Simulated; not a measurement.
**Question.** Each is relaxed and computed with r²SCAN (plane waves, PAW). Which is the only one with a gap?
(A) SrFe2As2, I4/mmm (Sr on 2a, Fe on 4d, As on 4e)
(B) SrMoO4, I4_1/a (Sr on 4a, Mo on 4b, O on 16f)
(C) SiB2Mo5, I4/mcm (Si on 4a, B on 8h, Mo on 4c, Mo on 16l)
(D) SiMo3, A15 (Cr3Si type)

**Answer.** B, SrMoO4, I4_1/a (Sr on 4a, Mo on 4b, O on 16f). SrMoO4: gap 4.16 eV (direct); SiMo3: metal; SrFe2As2: metal; SiB2Mo5: metal. Standing as an ambient phase not checked: SrMoO4, I4_1/a (Sr on 4a, Mo on 4b, O on 16f); SrFe2As2, I4/mmm (Sr on 2a, Fe on 4d, As on 4e); SiB2Mo5, I4/mcm (Si on 4a, B on 8h, Mo on 4c, Mo on 16l). All cells were relaxed under the symmetry of their starts (and spin orders); stability against distortions was not tested throughout. Rows with no word on spin ran without spin polarisation. Scalar-relativistic: spin–orbit coupling is off unless named, which matters more the heavier the elements.

Potentials: the later of the program's two PAW sets.
